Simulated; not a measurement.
ThPb in the CsCl-type structure

Method: LDA, scalar-relativistic; no spin polarisation; PAW, 420 eV, 8×8×8 k-mesh, Gaussian smearing of 0.05 eV. The datasets are the program's generated set soft_2.

```yaml
crystal:
  lattice:
    - [3.85145, 0.00000, 0.00000]
    - [0.00000, 3.85145, 0.00000]
    - [0.00000, 0.00000, 3.85145]
  atoms:
    - { symbol: Th, position: [0.00000, 0.00000, 0.00000] }
    - { symbol: Pb, position: [0.50000, 0.50000, 0.50000] }
```

The start was a prototype's sites filled with these elements. The Crystallography Open Database lists the compound in space group I41/amd, so this is a trial structure.

The cell above was scaled in volume, its shape and atoms being fixed by the lattice's symmetry. Energies are counted from the cell above.

Cell and atoms are those of this level's equilibrium.

| V (Å³/atom) | ΔE (meV/atom) | P (GPa) |
| --- | --- | --- |
| 27.42 | ? | ? |
| 27.99 | 3.0 | 1.7 |
| 28.57 | 0.0 | 0.0 |
| 29.14 | 2.8 | -1.5 |
| 29.71 | 10.8 | -2.9 |

Question: Fill in the withheld row.

Answer: ΔE (meV/atom): 12.4, P (GPa): 3.6.

Question: What do the points give for the equilibrium volume, the bulk modulus and its pressure derivative (third-order Birch–Murnaghan)?

Answer: V0 = 28.56 Å³/atom, B0 = 81 GPa, B0′ = 4.5.

B0·V0 = 81.0 GPa × 28.56 Å³ = 14.44 eV/atom sets the scale: near the minimum ΔE ≈ ½ B0 V0 x², with x = V/V0 − 1, and a pressure of 0.8 GPa squeezes the volume by about 1 %. At the ends of the curve: x = −4.0 % predicts 11.5 meV/atom and the run gives 12.4; x = +4.0 % predicts 11.6 meV/atom and the run gives 10.8. Compression costs more and expansion less than the parabola says, since the crystal stiffens as it shrinks; B0′ measures that.

Scalar-relativistic only: spin–orbit splittings of the heavy atoms' levels are missing. A displaced or strained copy of the relaxed cell lay 2.1 meV/atom lower, so the structure isn't a true minimum at this level, unless the mesh, which matters in a metal, makes it so.

Run times: 6 of the runs behind this (LDA single point; inputs of 2 atoms) took 1.2 to 3.5 s of wall time each (median 1.3 s), on 4 threads (processor not recorded). The program was a development build.
